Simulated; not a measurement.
Property card for NaSnN

NaSnN:
```xyz
6
Lattice="3.3315 0.0000 0.0000 -1.6657 2.8852 0.0000 0.0000 0.0000 10.8810" Properties=species:S:1:pos:R:3 pbc="T T T"
Sn     0.0000     0.0000     0.0124
Sn     0.0000     0.0000     5.4529
Na     0.0000     1.9234     2.6594
Na     1.6657     0.9617     8.0999
N      1.6657     0.9617     1.0783
N      0.0000     1.9234     6.5188
```

Space group P6_3mc (No. 186); conventional cell a = 3.331 Å, b = 3.331 Å, c = 10.881 Å, α = 90.00°, β = 90.00°, γ = 120.00°.

Method: r²SCAN (plane waves, PAW). Structure relaxed to zero pressure with the same functional. Other levels are named where they apply.

**Cell and energy**

- Volume per atom: 17.43 Å³
- Density: 4.94 g/cm³
- Formation energy from the elements (no fitted shifts): -0.17 eV/atom

**Electronic structure**

Band gap: 1.47 eV (indirect)
Valence-band maximum: on the K–Γ line, 53 % of the way from K
Conduction-band minimum: at Γ
Smallest direct gap on the standard path: 1.74 eV
Electron effective mass: 0.20, 0.23, 0.23 mₑ (principal values)
Hole effective mass: 0.50, 2.0, 6.5 mₑ (principal values)
HSE06 gap on the r²SCAN cell: 1.72 eV
Gap with spin–orbit coupling: 1.46 eV

**Mechanics**

Bulk modulus (Birch–Murnaghan fit): 55.6 GPa
Pressure derivative B′: 5.1
Elastic constants (relaxed ions, GPa): C11 = 166, C12 = 39.6, C13 = 14.6, C33 = 92.9, C44 = 17.0
Mechanical stability: stable (all eigenvalues of C positive)
Hill bulk and shear moduli: 59.4 and 36.4 GPa
Young's modulus: 90.7 GPa
Poisson's ratio: 0.25
Debye temperature from the elastic constants: 346 K
Piezoelectric stress constants (proper, relaxed ions, C/m²): e15 = e24 = -0.44, e31 = e32 = -0.10, e33 = -0.36

**Charges**

* **Bader charges**: Sn +0.84, Na +0.83, N -1.67 e

The measured cell (COD 7100128, doi:10.1039/b505208d; 220 K, pressure taken as ambient) has 17.44 Å³ per atom; the computed volume differs by 0.0 %, which includes thermal expansion and zero-point motion.

The workflow started from an entry of the Crystallography Open Database (COD, 220 K). Whether it is the stable phase at ambient conditions was not checked. The r²SCAN relaxation kept the symmetry of its start; its stability against distortions is not shown here. Signs of piezoelectric constants follow the polarity of the cell as given. The references are the lowest solids computed at this level, not always the standard phases (solids in place of the gases). Spin–orbit coupling is left out wherever it is not named.

Potentials: the later of the program's two PAW sets.
